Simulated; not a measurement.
A relaxed structure of SiC. Space group Fm-3m (No. 225), rock salt type. Method: r2SCAN (plane waves to 500 eV, PAW, scalar-relativistic).

```xyz
2
Lattice="0.0000 2.0137 2.0137 2.0137 0.0000 2.0137 2.0137 2.0137 0.0000" Properties=species:S:1:pos:R:3 pbc="T T T"
C      0.0000     0.0000     0.0000
Si     2.0137     2.0137     2.0137
```

For SiC, the volume per atom is 8.17 Å³, the band gap is zero (metallic) and the density of states at the Fermi level comes out as about 0.11 states/eV/atom (0.05 eV Fermi–Dirac broadening, 20×20×20 k-mesh). The shortest distances comes out as C–Si 2.01 Å; C–C 2.85 Å; Si–Si 2.85 Å. The k-mesh is 20×20×20.

No spin polarisation in the result.

The run could not lose the symmetry of its start; a randomly shaken copy of 4 atoms returns to this structure.

All atoms sit on sites fixed by symmetry, so only the cell could relax.

The relaxed structure has the type that SiC is known to take under pressure; here it was relaxed at zero pressure, from a generated start.
